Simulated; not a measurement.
A starting guess for IrPtN2:

```
CELL_PARAMETERS angstrom
      1.43128     0.82635     6.01930
     -1.43128     0.82635     6.01930
      0.00000    -1.65270     6.01930
ATOMIC_POSITIONS crystal
  Ir 0.50000 0.50000 0.50000
  Pt 0.00000 0.00000 0.00000
  N  0.88776 0.88776 0.88776
  N  0.11224 0.11224 0.11224
```

Spin-polarised; directions of the starting spins, atom by atom: ↑ 0 0 0.

What pressure and largest force component does the unnamed program at the PBE level (PAW) find here?

50.4 GPa and 4.23 eV/Å.

Cell and atoms are relaxed under the start's symmetry. What changes?

The volume grows by 12.5 % and the energy changes by -292 meV/atom; space group R-3m. Structure at the end of this first relaxation, on a coarse k-mesh:
```
CELL_PARAMETERS angstrom
      1.49492     0.86309     6.20949
     -1.49492     0.86309     6.20949
      0.00000    -1.72618     6.20949
ATOMIC_POSITIONS crystal
  Ir 0.50000 0.50000 0.50000
  Pt 0.00000 0.00000 0.00000
  N  0.89383 0.89383 0.89383
  N  0.10617 0.10617 0.10617
```

The start of the workflow was typed in or built on a structure type; neither database checked (COD, Materials Project) lists it. Its standing as an ambient phase is unchecked. The cell was relaxed with PBE under the symmetry of its start; its stability against distortions is not shown here. The workflow began spin-polarised and lost its moments. Its formation energy is positive at this level, so the cell may be metastable or incomplete. Scalar-relativistic: spin–orbit coupling is off unless named, which matters more the heavier the elements.

Potentials: the later of the program's two PAW sets.
